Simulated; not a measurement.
Starting cell, ZrO2 (polar-ZrO2 type, space group Pca2_1):

```
CELL_PARAMETERS angstrom
      5.32380     0.00000     0.00000
      0.00000     5.09807     0.00000
      0.00000     0.00000     5.12809
ATOMIC_POSITIONS crystal
  Zr 0.03061 0.26578 0.24988
  Zr 0.96939 0.73422 0.74988
  Zr 0.53061 0.73422 0.24988
  Zr 0.46939 0.26578 0.74988
  O  0.36449 0.06507 0.10466
  O  0.63551 0.93493 0.60466
  O  0.86449 0.93493 0.10466
  O  0.13551 0.06507 0.60466
  O  0.22603 0.53462 0.00146
  O  0.77397 0.46538 0.50146
  O  0.72603 0.46538 0.00146
  O  0.27397 0.53462 0.50146
```

A phonon eigenvector at Γ is frozen into this cell: atom i moves by Q times the vector below, so Q is the largest atomic displacement, in Å. The cell is held.

```
atom       x       y       z
----  ------  ------  ------
Zr1    0.065   0.043   0.023
Zr2    0.065   0.043  -0.023
Zr3   -0.065   0.043  -0.023
Zr4   -0.065   0.043   0.023
O5     0.972   0.151  -0.181
O6     0.972   0.151   0.181
O7    -0.972   0.151   0.181
O8    -0.972   0.151  -0.181
O9     0.189  -0.397   0.035
O10    0.189  -0.397  -0.035
O11   -0.189  -0.397  -0.035
O12   -0.189  -0.397   0.035
```

These are PBE (plane waves to 420 eV, PAW, scalar-relativistic) values and carry that method's errors. k mesh 5×5×5 (Γ-centred), Fermi-Dirac smearing 0.05 eV. The energy includes the smearing's −TS. ZrO2 is run without spin polarisation. ZrO2 was relaxed with its symmetry unable to fall. ΔE is measured from the undisplaced structure.

```tsv
Q (Å)	ΔE (meV/cell)
-0.180	1149
-0.120	505
-0.060	125
0.000	0
0.060	125
0.120	505
0.180	1149
```

### Question
Which DFPT wavenumber at Γ belongs to this mode?
A) 117 cm⁻¹
B) 589 cm⁻¹
C) 365 cm⁻¹
D) 490 cm⁻¹

### Answer
D, 490 cm⁻¹. The curvature of the scan gives 490 cm⁻¹

(For displaced atoms, the force is minus the slope of the energy, and its curvature is a force constant, which sets phonon frequencies.)
